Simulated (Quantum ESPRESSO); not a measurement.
SrCa(HBr)2, space group P4mm (No. 99):

```
CELL_PARAMETERS angstrom
      3.96884     0.00000     0.00000
      0.00000     3.96884     0.00000
      0.00000     0.00000     9.07717
ATOMIC_POSITIONS crystal
  Sr 0.00000 0.50000 0.15068
  Ca 0.50000 0.00000 0.85175
  H  0.50000 0.50000 0.99218
  H  0.00000 0.00000 0.99218
  Br 0.00000 0.50000 0.70635
  Br 0.50000 0.00000 0.30685
```
The cell was made here from a computed Materials Project entry: one of 2 Ca replaced by Sr, cell and atoms relaxed (PBE without dispersion, pw.x of a modified build of Quantum ESPRESSO, symmetry kept). The parent is CaHBr in P4/nmm; whether this form has been observed was not checked. The swapped cell is a model, not a known phase. Stability against distortions was not tested. The layers lie 3.6 Å apart; this gap hangs on dispersion, and neither it nor the stacking was checked against the measured crystal.

```tsv
site	Wyckoff letter	site symmetry
Sr	a	4mm
Ca	b	4mm
H	c	2mm
Br1	a	4mm
Br2	b	4mm
```

Cores are frozen. Against all-electron runs on small test molecules, this scheme's |Vzz| missed by −5 % on Br. Sr, Ca had no test against all-electron runs.

### Question
Where does symmetry force the field gradient to vanish or to be axial, and what does PBE PAW (JTH datasets; density from pw.x of Quantum ESPRESSO, gradients reconstructed from it by a script) give?

### Answer
```tsv
site	by symmetry	Vzz (a.u.)	η_Q
Sr	axial, η = 0 (an axis of order 3 or more)	0.230	0.00
Ca	axial, η = 0 (an axis of order 3 or more)	0.165	0.00
H	η is free	under 0.02	–
Br1	axial, η = 0 (an axis of order 3 or more)	-0.621	0.00
Br2	axial, η = 0 (an axis of order 3 or more)	-0.251	0.00
```
